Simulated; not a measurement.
The relaxed structure here is a generated cell of Cr: the first start was made by placing the elements on the sites of a structure type, and the end was not matched to a known phase here, so it may be hypothetical. Known forms of Cr include space group No. 229.

One stationary structure of Cr. Space group Pm-3m (No. 221), simple cubic type. Method: PBE (plane waves to 420 eV, PAW, scalar-relativistic).

```cif
data_Cr
_chemical_formula_sum 'Cr1'
_space_group_name_H-M_alt 'Pm-3m'
_space_group_IT_number 221
_space_group_name_Hall '-P 4 2 3'
_cell_length_a 2.34037
_cell_length_b 2.34037
_cell_length_c 2.34037
_cell_angle_alpha 90.000
_cell_angle_beta 90.000
_cell_angle_gamma 90.000
loop_
_atom_site_label
_atom_site_type_symbol
_atom_site_symmetry_multiplicity
_atom_site_Wyckoff_symbol
_atom_site_fract_x
_atom_site_fract_y
_atom_site_fract_z
_atom_site_occupancy
Cr1 Cr 1 a 0.00000 0.00000 0.00000 1
```

Volume per atom: 12.82 Å³
Band gap: zero (metallic)
Density of states at the Fermi level: about 1.4 states/eV/atom (0.05 eV Fermi–Dirac broadening, 20×20×20 k-mesh)
Magnetic moment: zero (the starting moments vanished)
Shortest distances: Cr–Cr 2.34 Å
k-mesh: 20×20×20

Band energies at high-symmetry points (eV from the Fermi level; labels of this space group; no spin-orbit coupling), from −5 eV up to 2.2 eV:

```json
[
 {"point": "Γ", "energies": "-3.17 -3.17"},
 {"point": "X", "energies": "-3.11 -2.41 -0.72 0.51 0.51"},
 {"point": "M", "energies": "-4.54 -1.69 0.94 0.94"},
 {"point": "R", "energies": "-2.92 -2.92 -2.92"}
]
```

No spin polarisation in the result: the starting moments vanished. A magnetic state may lie lower.

The run could not lose the symmetry of its start: the end is stationary, and may be a saddle point rather than a minimum.
